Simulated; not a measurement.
A starting guess for MgAl3N3O:

```xyz
8
Lattice="5.0588 0.0000 0.0000 0.0000 3.1547 0.0000 0.0000 0.0000 5.4641" Properties=species:S:1:pos:R:3 pbc="T T T"
Mg     2.5258     0.0000     1.8214
Al     5.0552     1.5773     0.9107
O      4.4553     0.0000     1.8214
N      1.9259     1.5773     0.9107
Al     2.5258     1.5773     4.5534
Al     5.0552     0.0000     3.6427
N      4.4553     1.5773     4.5534
N      1.9259     0.0000     3.6427
```

What pressure and largest force component does PBE (plane waves, PAW) find here?

2.0 GPa and 2.14 eV/Å.

Cell and atoms are relaxed under the start's symmetry. What changes?

The volume grows by 2.3 % and the energy changes by -74 meV/atom; space group Pm. Structure at the end of this first relaxation, on a coarse k-mesh:
```xyz
8
Lattice="5.0858 0.0000 -0.0046 0.0000 3.1721 0.0000 -0.0050 0.0000 5.5308" Properties=species:S:1:pos:R:3 pbc="T T T"
Mg     2.4857     0.0000     1.8449
Al     5.1659     1.5861     0.8449
O      4.6028     0.0000     1.8440
N      1.8827     1.5861     0.8316
Al     2.4704     1.5861     4.6210
Al     5.1232     0.0000     3.7486
N      4.4313     1.5861     4.5929
N      1.8914     0.0000     3.7698
```

The start of the workflow was typed in or built on a structure type; neither database checked (COD, Materials Project) lists it. Its standing as an ambient phase is unchecked. The cell was relaxed with PBE under the symmetry of its start; its stability against distortions is not shown here.

Potentials: the earlier of the program's two PAW sets.
